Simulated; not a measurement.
## AlRh: reading a single point

```
Rh Al
1.0
     2.98972    0.00000    0.00000
     0.00000    2.98972    0.00000
     0.00000    0.00000    2.98972
Rh Al
1 1
Direct
  0.50000 0.50000 0.50000
  0.00000 0.00000 0.00000
```

Method: r2SCAN, no spin polarisation; PAW, plane waves to 500 eV, 11×11×11 Γ-centred mesh, fermi-dirac occupations (width 0.1 eV), atoms fixed.

Give the Bader charges.

Bader charges in e: Al +2.07, Rh -2.07. In the mean Al gives up most and Rh takes most.

What does the stress say?

The pressure is -2.4 GPa (compression positive), so with the atoms held at these fractions the cell would first shrink.

Is it stable against the elements?

-1.16 eV an atom against the elements' usual phases (free molecules for gases, crystals otherwise, with no correction for O₂ or N₂), so it is bound against them; other compounds may still compete. Relaxing would lower it.

Metal or insulator?

It is a metal, with about 0.4 states/eV a cell as the mean within 0.25 eV of the Fermi level, mostly Rh d (63 %) and Al p (28 %).

Origin: a known structure type with other elements, at an estimated volume, so it need not be a known compound.

Timing: the run behind this (2 atoms in its input) took 31 s of wall time on one thread (processor not recorded). The program was a development build.
